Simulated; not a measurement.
C in its lowest state found on the top face of a (110) slab of LiPb (Pm-3m (No. 221)), 4 planes, outer planes LiPb (top) and LiPb (bottom); 1 a cell of 18.09 Å², its atoms last:

```xyz
9
Lattice="3.5761 0.0000 0.0000 0.0000 5.0574 0.0000 0.0000 0.0000 26.5861" Properties=species:S:1:pos:R:3 pbc="T T T"
Li    1.7881    0.0000    8.5000
Pb    0.0000    2.5287    8.5000
Li    1.7881    2.5287   11.0287
Pb    0.0000    0.0000   11.0287
Li    1.7881   -0.2031   13.5094
Pb    0.0000    2.3390   13.6617
Li    1.7881    2.6189   17.3251
Pb    0.0000    0.0964   16.0549
C     1.7881    4.8020   17.2595
```

These are results of DFT PBE, scalar-relativistic, plane waves, PAW, not measurements. Plane waves to 420 eV, a k mesh through Γ of 8×6×1 on the computed 9-atom cell and Gaussian smearing (0.10 eV); no spin polarisation. The cell repeats along c with a dipole correction in the vacuum.

The clean top face has a work function of 3.68 eV. Adsorption changes the slab's dipole along +c by Δp = -0.0262 e·Å a cell (-0.13 D an adsorbate).

Question: What change of work function does the Helmholtz equation give?

Answer: A sheet of dipoles makes a step in an electron's potential energy of −e·Δp/(ε0·A), and e/ε0 = 180.95 eV·Å for Δp in e·Å: −180.95 × (-0.0262)/18.09 = +0.26 eV. This is the change of φ(top) − φ(bottom). If the bottom face is unmoved, φ(top) becomes 3.94 eV.

Question: How does that compare with the calculation?

Answer: φ(top) changes by +0.31 eV and φ(bottom) by +0.05 eV, so their difference changes by +0.26 eV. The bottom face hardly moves.

Question: What does the sign say about the electrons?

Answer: The change of dipole points into the surface (negative end outward), so the work function rises. Δp also holds the adsorbate's own dipole and the moves of the surface atoms, so it isn't a charge transfer alone.

Spin-orbit coupling is left out, which matters for the bands of heavy elements.

Wall times, where recorded: PBE cell relaxation (2 atoms), 3.5 s on 2 threads of Intel Xeon 6975P-C (Granite Rapids); PBE single point, 2.5 min on 4 threads (processor not recorded); PBE relaxation (4 runs, 8 to 9 atoms), 2.2 to 13 min each on one thread (processor not recorded). Launch command of the longest: `dft run input.yaml --threads 1 --pin off --max-ram 3072MiB --backend cpu --events-out ev --progress --plain --runs-dir out`. The times give a sense of scale, and aren't a controlled comparison. Some hosts were shared with other jobs. The program was a development build.
